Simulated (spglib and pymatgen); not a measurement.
## TiRu in Pm-3m

Space group Pm-3m (No. 221); a = b = c = 3.070 Å, α = β = γ = 90.00°

```csv
atom,site,symmetry,x,y,z
Ti,1a,m-3m,0.0000,0.0000,0.0000
Ru,1b,m-3m,0.5000,0.5000,0.5000
```

In a 2×2×2 supercell of the conventional cell, repeated periodically, the Ru atom at (0.5000, 0.5000, 0.5000) of the first cell is removed; no atom relaxes.

Task: Which space group has the crystal after this change?

Result: Cubic, point group m-3m (order 48, from 48), Pearson symbol cP15. Geometry alone; nothing is said of energy. Sites in one of the equivalent settings:

Space group Pm-3m (No. 221); a = 6.1391 Å, b = 6.1391 Å, c = 6.1391 Å, α = 90.00°, β = 90.00°, γ = 90.00°

```
atom  site  symmetry       x       y       z
----  ----  --------  ------  ------  ------
Ti      8g       .3m  0.2500  0.2500  0.2500
Ru      3d    4/mm.m  0.0000  0.0000  0.5000
Ru      3c    4/mm.m  0.0000  0.5000  0.5000
Ru      1b      m-3m  0.5000  0.5000  0.5000
```

The structure is the DFT-relaxed one (GGA, GGA+U or r2SCAN) of Materials Project entry mp-592. Worked out with spglib and pymatgen to 0.01 Å.
